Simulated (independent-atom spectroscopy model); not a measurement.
Model calculation of the specular X-ray reflectivity by Parratt recursion with Névot-Croce roughness and Henke factors; no beam divergence or background; θ is the grazing angle of incidence, not 2θ. Photon energy 8047.8 eV (λ = 1.5406 Å).

Question: A film of Al lies on GaAs (density 5.32 g/cm³, roughness 0.4 nm). What thickness, density and surface roughness give this curve?

(θ (°), log₁₀ R): (0.070, -0.01), (0.090, -0.01), (0.110, -0.01), (0.130, -0.01), (0.150, -0.01), (0.170, -0.02), (0.190, -0.03), (0.210, -0.04), (0.230, -0.20), (0.250, -0.14), (0.270, -0.50), (0.290, -0.17), (0.310, -0.68), (0.330, -0.83), (0.350, -1.01), (0.370, -2.21), (0.390, -1.66), (0.410, -1.42), (0.430, -1.92), (0.450, -3.18), (0.470, -1.90), (0.490, -1.88), (0.510, -2.60), (0.530, -2.98), (0.550, -2.18), (0.570, -2.23), (0.590, -3.06), (0.610, -3.14), (0.630, -2.44), (0.650, -2.51), (0.670, -3.32), (0.690, -3.40), (0.710, -2.69), (0.730, -2.73), (0.750, -3.46), (0.770, -3.73), (0.790, -2.92), (0.810, -2.91), (0.830, -3.53), (0.850, -4.13), (0.870, -3.15), (0.890, -3.07), (0.910, -3.57), (0.930, -4.65), (0.950, -3.39), (0.970, -3.23), (0.990, -3.61), (1.010, -5.16), (1.030, -3.64), (1.050, -3.38), (1.070, -3.65), (1.090, -4.99), (1.110, -3.92), (1.130, -3.54), (1.150, -3.70), (1.170, -4.67), (1.190, -4.24), (1.210, -3.70), (1.230, -3.77), (1.250, -4.47)

Answer: The curve was made with thickness 51.6 nm, density 2.45 g/cm³ and roughness 0.14 nm. In a fit the fringe spacing fixes the thickness, the fringe contrast the density (the film is lighter than the substrate, whose critical angle can dominate), and the decay at high angle the roughness. Three successive clear minima on this grid, from 1.01° to 1.17°, give λ/(2Δsin θ) ≈ 55 nm without a refraction correction.
